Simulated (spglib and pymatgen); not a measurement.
```cif
data_Mo4Te8
_chemical_formula_sum 'Te8 Mo4'
_space_group_name_H-M_alt 'P-3m1'
_space_group_IT_number 164
_space_group_name_Hall '-P 3 2"'
_cell_length_a 3.56138
_cell_length_b 3.56138
_cell_length_c 38.99027
_cell_angle_alpha 90.000
_cell_angle_beta 90.000
_cell_angle_gamma 120.000
loop_
_atom_site_label
_atom_site_type_symbol
_atom_site_symmetry_multiplicity
_atom_site_Wyckoff_symbol
_atom_site_fract_x
_atom_site_fract_y
_atom_site_fract_z
_atom_site_occupancy
Te1 Te 2 d 0.66667 0.33333 0.14008 1
Te2 Te 2 d 0.33333 0.66667 0.23637 1
Te3 Te 2 d 0.33333 0.66667 0.32822 1
Te4 Te 2 d 0.66667 0.33333 0.04818 1
Mo1 Mo 2 d 0.66667 0.33333 0.28234 1
Mo2 Mo 2 d 0.33333 0.66667 0.09414 1
```

### Question
How many optical modes are there at Γ, of which symmetry, and which show in IR and Raman spectra?

### Answer
Point group -3m, 12 atoms in the primitive cell, 36 modes. Γ = 6A1g + 6Eg + 6A2u + 6Eu. Acoustic: A2u + Eu. IR active: 5A2u + 5Eu. Raman active: 6A1g + 6Eg. Silent: none. (Labels as in phonopy's character tables, standard setting.)

The structure is the DFT-relaxed one (GGA, GGA+U or r2SCAN) of Materials Project entry mp-1030319. By spglib and pymatgen, symprec 0.01 Å.
